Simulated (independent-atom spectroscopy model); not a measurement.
Microprobe k-ratios of BaTl₂

Material: BaTl₂, density 8.66 g/cm³ (from a DFT-relaxed cell). Simulated microprobe data: single-scattering Monte Carlo (8000 tracks, Dirac elastic cross sections, Joy-Luo stopping), k-ratios against notional pure-element standards, absorption on the way out, no fluorescence or Coster-Kronig feeding. H to Be give no line.

Input settings:

```yaml
task: "epma"
elements: ["Ba", "Tl"]
counts: [1, 2]
density: 8.66   # g/cm^3
beam_energy: 10.0   # keV
take_off_angle: 40   # deg
```

Beam 10 keV at normal incidence, take-off angle 40°.

```
 line  mass share (%)  k-ratio  k / mass fraction  escaping fraction  mean depth (nm)
Ba Lα            25.2    0.255               1.01               0.92               83
Tl Mα            74.8    0.707               0.94               0.86              110
```

Run: 0.33 s of CPU time on 1 thread of Intel(R) Xeon(R) Processor @ 2.60GHz (shared host), peak memory 0.87 GiB. The time includes the standards where they had not yet been cached.
